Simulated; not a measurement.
According to the unnamed program at the PBE level (PAW), BaTiO3 in the hexagonal phase (P6_3/mmc; Ba on 2d, Ti on 2a, O on 6h) relaxes to a = 5.830 Å, c = 5.093 Å. Ba has 12 nearest neighbours from 2.92 Å (anticuboctahedral); Ti has 6 nearest neighbours from 1.98 Å (octahedral). Its formation energy from the elements is -2.94 eV/atom, with no fitted shifts.

The Kohn–Sham gap is 1.72 eV (direct). The valence maximum lies at Γ and the conduction minimum at Γ. Electrons at the band edge weigh 0.56, 1.3, 1.3 mₑ (principal values). The hole mass is 3.0 along z (mₑ).

An equation-of-state fit gives a bulk modulus of 75.3 GPa.

The cell is a constructed one: a structure type filled with these elements; the Crystallography Open Database files this formula in space group No. 194, but the cells were not matched. It is not the phase usual at ambient conditions (space group No. 99). The cell was relaxed with PBE under the symmetry of its start; whether a distortion lowers the energy is not shown. No spin polarisation was allowed. The references are the lowest solids computed at this level, not always the standard phases (solids in place of the gases). Spin–orbit coupling is left out wherever it is not named.

Potentials: the later of the program's two PAW sets.
